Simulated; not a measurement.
A starting guess for W:

```
CELL_PARAMETERS angstrom
      0.00000     3.64932     3.64932
      3.64932     0.00000     3.64932
      3.64932     3.64932     0.00000
ATOMIC_POSITIONS crystal
  W  0.75000 0.75000 0.75000
  W  0.50000 0.50000 0.50000
  W  0.12500 0.62500 0.12500
  W  0.12500 0.12500 0.12500
  W  0.62500 0.12500 0.12500
  W  0.12500 0.12500 0.62500
```

**Question.** What pressure does plane-wave PAW PBE find here?

**Answer.** 10.8 GPa.

**Question.** Cell and atoms are relaxed under the start's symmetry. What changes?

**Answer.** The volume grows by 3.7 % and the energy changes by -20 meV/atom; space group Fd-3m. Structure at the end of this first relaxation, on a coarse k-mesh:
```
CELL_PARAMETERS angstrom
      0.00000     3.69420     3.69420
      3.69420     0.00000     3.69420
      3.69420     3.69420     0.00000
ATOMIC_POSITIONS crystal
  W  0.75000 0.75000 0.75000
  W  0.50000 0.50000 0.50000
  W  0.12500 0.62500 0.12500
  W  0.12500 0.12500 0.12500
  W  0.62500 0.12500 0.12500
  W  0.12500 0.12500 0.62500
```

The start of the workflow was typed in or built on a structure type; neither database checked (COD, Materials Project) lists it. It is not the phase usual at ambient conditions (space group No. 229). The cell was relaxed with PBE under the symmetry of its start; its stability against distortions is not shown here. No spin polarisation was allowed. Scalar-relativistic: spin–orbit coupling is off unless named, which matters more the heavier the elements.

Potentials: the later of the program's two PAW sets.
